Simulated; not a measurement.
Ga2Cu:
```
CELL_PARAMETERS angstrom
      2.85634     0.00000     0.00000
      0.00000     2.85634     0.00000
      0.00000     0.00000     5.85362
ATOMIC_POSITIONS crystal
  Ga 0.50000 0.50000 0.28381
  Ga 0.50000 0.50000 0.71619
  Cu 0.00000 0.00000 0.00000
```

This is the PBE-relaxed structure.

Problem. All from the unnamed program at the PBE level (PAW), unless another level is named. Give the formation energy from the elements (no fitted shifts).

Solution. -0.078 eV/atom.

Problem. Next, the density of states at the Fermi level?

Solution. 0.28 states/eV per atom (mean over ±0.08 eV).

Space group P4/mmm. The workflow started from a Materials Project entry (that database holds measured and hypothetical structures alike); the Crystallography Open Database files this formula in space group No. 123, but the cells were not matched. Whether it is the stable phase at ambient conditions was not checked. The cell was relaxed with PBE under the symmetry of its start; its stability against distortions is not shown here. No spin polarisation was allowed. The references are the lowest solids computed at this level, not always the standard phases. Spin–orbit coupling is left out wherever it is not named.

Potentials: the later of the program's two PAW sets.
